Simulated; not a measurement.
A starting guess for GaGeO3:

```yaml
crystal:
  lattice:
    - [3.73410, 0.00000, 0.00000]
    - [0.00000, 3.73410, 0.00000]
    - [0.00000, 0.00000, 4.12520]
  atoms:
    - { symbol: Ga, position: [0.50000, 0.50000, 0.58251] }
    - { symbol: Ge, position: [0.00000, 0.00000, 0.12359] }
    - { symbol: O, position: [0.00000, 0.50000, 0.49416] }
    - { symbol: O, position: [0.50000, 0.00000, 0.49416] }
    - { symbol: O, position: [0.50000, 0.50000, 0.99578] }
```

Problem. What pressure and largest force component does DFT-r²SCAN+D4 with PAW potentials find here?

Solution. -1.2 GPa and 4.08 eV/Å.

Problem. Cell and atoms are relaxed under the start's symmetry. What changes?

Solution. The volume shrinks by 0.5 % and the energy changes by -400 meV/atom; space group P4mm. Structure at the end of this first relaxation, on a coarse k-mesh:
```yaml
crystal:
  lattice:
    - [3.48196, 0.00000, 0.00000]
    - [0.00000, 3.48196, 0.00000]
    - [0.00000, 0.00000, 4.72088]
  atoms:
    - { symbol: Ga, position: [0.50000, 0.50000, 0.61318] }
    - { symbol: Ge, position: [0.00000, 0.00000, 0.21281] }
    - { symbol: O, position: [0.00000, 0.50000, 0.43626] }
    - { symbol: O, position: [0.50000, 0.00000, 0.43626] }
    - { symbol: O, position: [0.50000, 0.50000, 0.99169] }
```

The start of the workflow was typed in or built on a structure type; neither database checked (COD, Materials Project) lists it. Whether it is the stable phase at ambient conditions was not checked. Symmetry was held in the r²SCAN+D4 relaxation; its stability against distortions is not shown here.

Potentials: the earlier of the program's two PAW sets. The files were generated under PBE; for other functionals the program regenerates the frozen cores, and for LDA and PBEsol the local potential too.
